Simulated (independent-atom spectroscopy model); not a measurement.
## Ba₂HoCu₃O₆: ion backscattering

Material: Ba₂HoCu₃O₆, density 6.603 g/cm³ (from a DFT-relaxed cell). Calculated for a thin film: kinematic factor at the mean atomic weight, Rutherford cross section in the laboratory frame with L'Ecuyer screening, area = atoms × cross section. Energy loss, isotope splitting and nuclear resonances are left out, resolution is ideal, and atoms about as light as the ion give no peak.

Conditions: 0.2 MeV ¹H ions, scattering angle 160°.

```tsv
energy (keV)	assignment	relative intensity	kinematic factor	cross section (b/sr)
156.6	O	6.4	0.7830	2.18
188.1	Cu	41.5	0.9404	28.3
194.4	Ba	100.0	0.9719	102
195.3	Ho	70.5	0.9766	144
```
